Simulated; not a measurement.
FeS2 in space group Pa-3 (No. 205; Fe on 4a, S on 8c) at seven volumes, plane-wave PAW PBEsol, atoms relaxed in a fixed cubic cell at each. One row is withheld.

```tsv
V (Å³/atom)	P (GPa)	gap on the k-mesh (eV)
11.442	21.57	0.15
11.819	?	?
12.196	5.99	0.21
12.574	0.00	0.24
12.951	-5.05	0.27
13.328	-9.29	0.30
13.705	-12.85	0.33
```

**Question.** Fit the shown pressures and predict the withheld one.

**Answer.** P = (3/2)B₀(x^(7/2) − x^(5/2))[1 + (3/4)(B′ − 4)(x − 1)] with x = (V₀/V)^(2/3). Least squares on the six rows gives V₀ = 12.573 Å³/atom, B₀ = 183 GPa, B′ = 4.74. At V = 11.819, x = 1.0421 and P = 13.11 GPa. The run itself gave 13.11 GPa.

**Question.** Do the same for the gap.

**Answer.** A parabola in y = ln(V/V₀) gives E_g = 0.24 + (1.0)y + (1)y² eV; at y = -0.0618 that is 0.18 eV. The run gave 0.18 eV.

Symmetry was held in the PBEsol relaxation. The workflow began spin-polarised and lost its moments.

Potentials: the later of the program's two PAW sets.
